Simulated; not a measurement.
## How far is this SiNi₂ from the hull?

Computed with an electronic-structure code, DFT PBE, scalar-relativistic, plane waves, PAW. All cells share a 420 eV cutoff and Γ-centred k meshes spaced at most about 0.3 Å⁻¹ (about 0.25 or finer for metals, 2π included). No spin polarisation.

Formation energies are uncorrected and refer to the elements' standard structures at the same level.

These are static total energies at zero pressure.

The competitors are the elements and 6 reference phases of this chemical system (from databases or known types: Si2Ni, Si2Ni3, Si3Ni, SiNi, SiNi2, SiNi3), relaxed at the same level; some compounds that the Crystallography Open Database lists (Si12Ni31) aren't among them, so the margin is a lower bound.

The candidate was reached from: random cell.

```
Si Ni
1.0
     2.57729    0.00000    0.00000
     0.00000    2.57729    0.00000
     0.00000    0.00000    5.46794
Si Ni
1 2
Direct
  0.00000 0.00000 0.38093
  0.00000 0.00000 0.97841
  0.50000 0.50000 0.65361
```

Q: Where does it stand against these competitors?

A: Not the lowest form: another structure of the same formula lies lower. Its formation energy is -0.119 eV/atom. The lowest competing phase at this composition is this:

```json
{"phase": "SiNi2", "space group": "Pnma (No. 62)", "source": "Materials Project", "share of atoms": "1.0000", "ΔE_f (eV/atom)": "-0.547"}
```

The candidate lies 0.43 eV/atom above this phase. Its margin to the true hull is at least that. The candidate matches no cell in the subsets of the Crystallography Open Database and the Materials Project at hand. The margin is far too high for a likely synthesis.
